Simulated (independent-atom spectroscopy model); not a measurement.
Calculated by the mixture rule from the Elam, Ravel and Sieber tables (narrow beam). Densities come from database cells, mostly DFT-relaxed, and some compounds are hypothetical. Photon energy 50 keV.

Problem. Order these materials by μ/ρ (cm²/g), smallest first.
A. K₄BeAs₂ (2.178 g/cm³)
B. DyMgAg (7.044 g/cm³)
C. BaNaBiWO₆ (6.863 g/cm³)
D. HoHfF₇ (5.918 g/cm³)
E. Y₃HoC₈ (5.193 g/cm³)
F. Fe₅Si₂B (6.885 g/cm³)

Solution. F (1.655), A (2.163), D (3.647), E (4.330), B (5.816), C (7.341).
